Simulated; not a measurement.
The relaxed structure here is a generated cell of ZrS2: the first start was made by a random draw of sites in a space group, and the end was not matched to a known phase here, so it may be hypothetical. Known forms of ZrS2 include space group No. 164.

One stationary structure of ZrS₂. Computed with PBEsol (plane waves to 420 eV, PAW, scalar-relativistic).

```cif
data_S2Zr
_chemical_formula_sum 'S2 Zr1'
_space_group_name_H-M_alt 'P 1'
_space_group_IT_number 1
_cell_length_a 4.22073
_cell_length_b 4.22073
_cell_length_c 3.23901
_cell_angle_alpha 90.000
_cell_angle_beta 90.000
_cell_angle_gamma 90.000
loop_
_space_group_symop_operation_xyz
  'x, y, z'
loop_
_atom_site_label
_atom_site_type_symbol
_atom_site_fract_x
_atom_site_fract_y
_atom_site_fract_z
_atom_site_occupancy
S1 S 0.00000 0.50000 0.50000 1
S2 S 0.50000 0.00000 0.50000 1
Zr1 Zr 0.50000 0.50000 0.00000 1
```

Question: Find the space group and the Wyckoff positions (tolerance 0.01 Å).

Answer: Space group P4/mmm (No. 123); a = 4.2207 Å, b = 4.2207 Å, c = 3.2390 Å, α = 90.00°, β = 90.00°, γ = 90.00°

```tsv
atom	site	symmetry	x	y	z
S	2e	mmm.	0.0000	0.5000	0.5000
Zr	1c	4/mmm	0.5000	0.5000	0.0000
```

Question: Give the shortest distances between elements (the closest pairs, up to four, under 3.6 Å).

Answer: S–Zr 2.66 Å; S–S 2.98 Å; Zr–Zr 3.24 Å.

```yaml
volume_per_atom: 19.23 Å³
density: 4.47 g/cm³
band_gap: no gap (metallic)
Density of states at the Fermi level: about 0.57 states/eV/atom (0.05 eV Fermi–Dirac broadening, 11×11×14 k-mesh)
```

No spin polarisation in the result.

The run could not lose the symmetry of its start: the end is stationary, and may be a saddle point rather than a minimum.
